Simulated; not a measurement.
According to r²SCAN in a plane-wave PAW code, AlN in the rock salt structure (Fm-3m) relaxes to a = 4.038 Å. Al has 6 nearest neighbours from 2.02 Å (octahedral); N has 6 nearest neighbours from 2.02 Å (octahedral). Its formation energy from the elements is -1.46 eV/atom, with no fitted shifts.

It is gapped at this level: 5.52 eV (indirect). The valence maximum lies at Γ and the conduction minimum at X (3 equivalent valleys). The screened hybrid HSE06 puts the gap at 6.08 eV. The electron mass is 0.34, 0.34, 0.57 mₑ (principal values).

The bulk modulus is 276 GPa. The relaxed-ion elastic constants in GPa are C11 = 467, C12 = 181, C44 = 339. The elastic constants imply a Debye temperature near 1230 K. Bader charges are Al +2.54, N -2.54 e.

This is a known high-pressure phase of the composition, computed here at zero pressure and temperature. The r²SCAN relaxation kept the symmetry of its start; whether a distortion lowers the energy is not shown. The volume moved by -16 % from the start of the relaxation. The references are the lowest solids computed at this level, not always the standard phases (solids in place of the gases).

Potentials: the later of the program's two PAW sets.
